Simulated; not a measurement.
Task: As$_{2}$Pt in space group Pa-3 (No. 205; As on 8c, Pt on 4a) is relaxed with r²SCAN (plane waves, PAW). What lattice parameters of the conventional cell result?

Result: a = 6.009 Å.

Task: Give the free coordinates with the occupied sites.

Result: In one choice of origin and axes:

| atom | site | symmetry | x | y | z |
|---|---|---|---|---|---|
| As | 8c | .3. | 0.3839 | 0.3839 | 0.3839 |
| Pt | 4a | .-3. | 0.0000 | 0.0000 | 0.0000 |

Task: Is it a metal or does it have a gap at this level?

Result: A gap of 0.36 eV, indirect.

Symmetry was held in the r²SCAN relaxation. The run is not spin-polarised. Scalar-relativistic: spin–orbit coupling is off unless named, which matters more the heavier the elements.

Potentials: the later of the program's two PAW sets.
